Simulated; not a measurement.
## ZrC4 and its competing phases

All numbers below come from an electronic-structure code, DFT PBE, scalar-relativistic, plane waves, PAW. Settings: cutoff 420 eV, Γ-centred meshes spaced at most about 0.3 Å⁻¹, and about 0.25 Å⁻¹ or finer for metals (2π included), Gaussian smearing. No spin polarisation.

The zero of energy is the elements' standard structures at the same level; no fitted shifts are applied.

These are static total energies at zero pressure. Weakly bound directions are ill-defined at this level, which has no dispersion term (ZrC4 P6/mmm). The reference form of C is held partly by dispersion forces, which this level lacks.

The competitors are the elements and 2 reference phases of this chemical system (from databases or known types: Zr10C9, ZrC), relaxed at the same level; other known phases may be missing.

The candidate was reached from: random cell.

```
CELL_PARAMETERS angstrom
2.65093 0.00000 0.00000
-1.32546 2.29577 0.00000
0.00000 0.00000 8.14432
ATOMIC_POSITIONS crystal
Zr 0.00000 0.00000 0.50000
C 0.33333 0.66667 0.75792
C 0.33333 0.66667 0.24208
C 0.66667 0.33333 0.24208
C 0.66667 0.33333 0.75792
```

Question: Where does it stand against these competitors?

Answer: Not stable. Its formation energy is 0.583 eV/atom. The lowest competing mixture at this composition is this:

| phase | space group | source | share of atoms | ΔE_f (eV/atom) |
| --- | --- | --- | --- | --- |
| C | - | element | 0.6000 | -0.0002 |
| ZrC | Fm-3m (No. 225) | textbook type | 0.4000 | -0.858 |

The lowest database cell of C (-0.0002) lies slightly below the reference, hence the non-zero entry.

The mixture lies at -0.343 eV/atom, and the candidate lies 0.93 eV/atom above it. The candidate matches no cell in the subsets of the Crystallography Open Database and the Materials Project at hand. The margin is far too high for a likely synthesis. It holds C–C nets (shortest 1.53 Å).
